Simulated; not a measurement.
Input:

Input:
```yaml
crystal:
  lattice:
    - [0.0, 4.2932786051, 4.2932786051]
    - [4.2932786051, 0.0, 4.2932786051]
    - [4.2932786051, 4.2932786051, 0.0]
  atoms:
    - { symbol: Cs, position: [0.75, 0.75, 0.75] }
    - { symbol: Cs, position: [0.25, 0.25, 0.25] }
    - { symbol: Na, position: [0.5, 0.5, 0.5] }
    - { symbol: Sc, position: [0.0, 0.0, 0.0] }
    - { symbol: F, position: [0.7668657502, 0.2331342498, 0.2331342498] }
    - { symbol: F, position: [0.2331342498, 0.7668657502, 0.7668657502] }
    - { symbol: F, position: [0.2331342498, 0.7668657502, 0.2331342498] }
    - { symbol: F, position: [0.7668657502, 0.2331342498, 0.7668657502] }
    - { symbol: F, position: [0.2331342498, 0.2331342498, 0.7668657502] }
    - { symbol: F, position: [0.7668657502, 0.7668657502, 0.2331342498] }
kpoints:
  mp_grid: { grid: [6, 6, 6] }
  band_path:
    path:
      - [[0.0, 0.0, 0.0], [0.5, 0.0, 0.5], [0.625, 0.25, 0.625]]  # Γ-X-U
      - [[0.375, 0.375, 0.75], [0.0, 0.0, 0.0], [0.5, 0.5, 0.5], [0.5, 0.25, 0.75], [0.5, 0.0, 0.5]]  # K-Γ-L-W-X
      - [VBM, CBM]
    npoints: 18
basis: { xc_grid: 2 }
hamiltonian:
  xc: lda
  pseudopotentials: { kind: paw }
scf:
  n_extra_bands: 20
  convergence: { dr2_threshold: 0.0000000001 }
  occupations: { method: fixed }
checkpoint: { write: static.run }
output:
  forces: true
  stress: true
  eigenvalues: true
  cutoff_correction: 700 eV
  dos:
    e_range: [-15.0, 12.0]
    de: 0.05
    nscf_kmesh: { grid: [9, 9, 9] }
    projected: { site_lists: { cell: [Cs, F, Na, Sc] } }
```

Output (shortened):

```
Pseudopotential: Cs, paw, valence charge 9
Pseudopotential: Na, paw, valence charge 9
Pseudopotential: Sc, paw, valence charge 11
Pseudopotential: F, paw, valence charge 7
Functional definition: SPW92
Crystal: 10 atoms, lattice volume = 158.269 Å³
Basis set: ecut = 420 eV, 3119 PW (Γ), exchange–correlation on 90×90×90 points (8 copies of the dense FFT grid, shifted against one another)
Bands: 60, of which v1, the nominal top of the filled ones, is band 40 counted from 1 (39 counted from 0)
Symmetry: 48 space group operations
Space group: Fm-3m (ITA 225), of the structure as read, at distance tolerance 5.4e-5 Å
k-points: 16 of 216
SCF iter   1: F=—  HF=-19345.103194 eV  |F-HF|=—  |Δ(HF+E_count)|=         —  Δρ=1.80e-2  dr2=3.70e-1  ethr=1.77e-3  ⟨swp⟩=4.4  Hψ=3474  notcnv=0  defer=272
preconditioner: auto → Resta (q_TF=auto, 2.435 Å⁻¹)
SCF iter   2: F=—  HF=-19345.007765 eV  |F-HF|=—  |Δ(HF+E_count)|=   9.54e-2  Δρ=6.31e-3  dr2=2.76e-2  ethr=4.62e-4  ⟨swp⟩=2.1  Hψ=1609  notcnv=0  defer=272
SCF iter   3: F=—  HF=-19345.000077 eV  |F-HF|=—  |Δ(HF+E_count)|=   7.69e-3  Δρ=1.96e-3  dr2=3.89e-3  ethr=3.45e-5  ⟨swp⟩=2.0  Hψ=1258  notcnv=0  defer=273
SCF iter   4: F=—  HF=-19344.999128 eV  |F-HF|=—  |Δ(HF+E_count)|=   9.49e-4  Δρ=4.33e-4  dr2=2.02e-4  ethr=4.86e-6  ⟨swp⟩=3.0  Hψ=1368  notcnv=0  defer=281
SCF iter   5: F=—  HF=-19344.999101 eV  |F-HF|=—  |Δ(HF+E_count)|=   2.77e-5  Δρ=5.70e-5  dr2=5.39e-6  ethr=2.53e-7  ⟨swp⟩=2.6  Hψ=1089  notcnv=0  defer=228
SCF iter   6: F=—  HF=-19344.999216 eV  |F-HF|=—  |Δ(HF+E_count)|=   1.16e-4  Δρ=1.77e-5  dr2=4.31e-7  ethr=6.74e-9  ⟨swp⟩=2.6  Hψ=1589  notcnv=0  defer=223
SCF iter   7: F=—  HF=-19344.999216 eV  |F-HF|=—  |Δ(HF+E_count)|=   4.04e-8  Δρ=3.08e-6  dr2=1.74e-8  ethr=5.38e-10  ⟨swp⟩=2.0  Hψ=1371  notcnv=0  defer=223
SCF iter   8: F=—  HF=-19344.999216 eV  |F-HF|=—  |Δ(HF+E_count)|=   4.16e-9  Δρ=3.86e-7  dr2=2.87e-10  ethr=2.17e-11  ⟨swp⟩=2.0  Hψ=1053  notcnv=0  defer=223
SCF iter   9: F=-19344.999216 eV  HF=-19344.999216 eV  |F-HF|=3.64e-12  |Δ(HF+E_count)|=  3.27e-11  Δρ=6.81e-8  dr2=7.26e-12  ethr=1.00e-12  ⟨swp⟩=14.2  Hψ=5988  notcnv=0
SCF 1 converged in 9 iterations: F = -19344.999216 eV  dr2 = 7.26e-12
NSCF: frozen V_eff on 16 k-points
NSCF: frozen V_eff on 16 k-points
NSCF: frozen V_eff on 12 k-points
NSCF: frozen V_eff on 9 k-points
NSCF: frozen V_eff on 6 k-points
NSCF: frozen V_eff on 2 k-points
NSCF: frozen V_eff on 6 k-points
NSCF: frozen V_eff on 4 k-points
NSCF: frozen V_eff on 2 k-points
NSCF: frozen V_eff on 6 k-points
NSCF: frozen V_eff on 4 k-points
NSCF: frozen V_eff on 129 k-points
NSCF: frozen V_eff on 35 k-points
SCF converged after 9 iterations
Free energy (F): -19344.999216 eV
Harris-Foulkes:  -19344.999216 eV  (|F-HF|=3.64e-12)
Internal energy: -19344.999216 eV  (E = F + TS)
E sigma→0 (E₀):  -19344.999216 eV
Estimated correction to a cutoff of 700 eV: -0.048297 eV
Fermi energy:    2.900497 eV
--- Per-component energies (eV) ---
  E_band       = -579.796632
  E_kinetic    = 1907.610625
  E_local      = -6342.154822  (includes V_loc(G=0)·N_el)
  E_nonlocal   = 717.228795
  E_hartree    = 2393.394410
  E_xc         = -962.057261
  E_vxc        = -1046.613379  (∫ρ·V_xc dr)
  E_paw        = -12083.568751  (= ΣΔE_a)
  E_vpaw       = -602.668820  (= ΣTr[D̂ρ^β])
  E_aug_tail   = 0.012285  (compensation charges beyond the density's cutoff)
  E_ewald      = -4977.130933
  E_core_change = 1.666436  (= ΣΔE_core)
  E_smearing   =  0.000000  (= −TS)
  E_closure    =  0.000000  (closes the sum)
  Σ components = -19344.999216   (vs F -19344.999216, Δ=0.00e0)
  [band-id]    e_kinetic+e_local+e_nonlocal+2·e_hartree+e_vxc+e_vpaw+e_augmentation_tail = -579.796496   (vs E_band -579.796632, Δ=1.36e-4)
--- Forces (eV/Å), atoms counted from 1 ---
  atom   1  Cs     0.00000000     0.00000000     0.00000000
  atom   2  Cs     0.00000000     0.00000000     0.00000000
  atom   3  Na     0.00000000     0.00000000     0.00000000
  atom   4  Sc     0.00000000     0.00000000     0.00000000
  atom   5  F      0.00000072     0.00000000     0.00000000
  atom   6  F     -0.00000072     0.00000000     0.00000000
  atom   7  F      0.00000000     0.00000072     0.00000000
  atom   8  F      0.00000000    -0.00000072     0.00000000
  atom   9  F      0.00000000     0.00000000     0.00000072
  atom  10  F      0.00000000     0.00000000    -0.00000072
  max |Σ_I F_I| component: 1.37e-18 eV/Å
--- Stress (GPa, compression-positive) ---
       -0.014174       0.000000       0.000000
        0.000000      -0.014174       0.000000
        0.000000       0.000000      -0.014174
  P = ⅓ Tr σ = -0.0142 GPa (-0.142 kbar)
--- Band table (eV; the first three rows and the last of 16) ---
  k-point 0: bands = ["-43.2372", "-42.0722", "-21.3521", "-21.3521", "-21.3521", "-16.4894", "-16.0801", "-16.0801", "-16.0584", "-16.0584", "-16.0584", "-15.3435", "-15.3435", "-15.3435", "-13.7435", "-13.6823", "-1.7747", "-1.7747", "-1.7747", "-0.9976", …
  k-point 1: bands = ["-43.2372", "-42.0722", "-21.3529", "-21.3519", "-21.3519", "-16.4904", "-16.2029", "-16.2029", "-16.0082", "-15.9083", "-15.9083", "-15.3839", "-15.3713", "-15.3713", "-13.7542", "-13.6981", "-1.6933", "-1.6933", "-1.5898", "-1.0003", …
  k-point 2: bands = ["-43.2372", "-42.0722", "-21.3546", "-21.3515", "-21.3515", "-16.4909", "-16.2910", "-16.2910", "-15.8801", "-15.7420", "-15.7420", "-15.4946", "-15.4509", "-15.4509", "-13.7704", "-13.7341", "-1.4832", "-1.4832", "-1.1104", "-1.0476", …
  k-point 15: bands = ["-43.2372", "-42.0722", "-21.3542", "-21.3533", "-21.3526", "-16.3772", "-16.1696", "-16.1494", "-16.0818", "-16.0693", "-15.7734", "-15.4645", "-15.3703", "-15.3555", "-13.7923", "-13.7727", "-1.2005", "-1.1489", "-1.0054", "-0.8783", …
```

Cost: around 80 core-seconds (rough) on shared cores.

The workflow started from a Materials Project entry (that database holds measured and hypothetical structures alike); the Crystallography Open Database copy checked does not list it. Its standing as an ambient phase is unchecked. The cell was relaxed with LDA under the symmetry of its start; phonons on a q-mesh show no instability. No spin polarisation was allowed. Scalar-relativistic: spin–orbit coupling is off unless named, which matters more the heavier the elements.

Potentials: the later of the program's two PAW sets.

The program is a plane-wave DFT code.
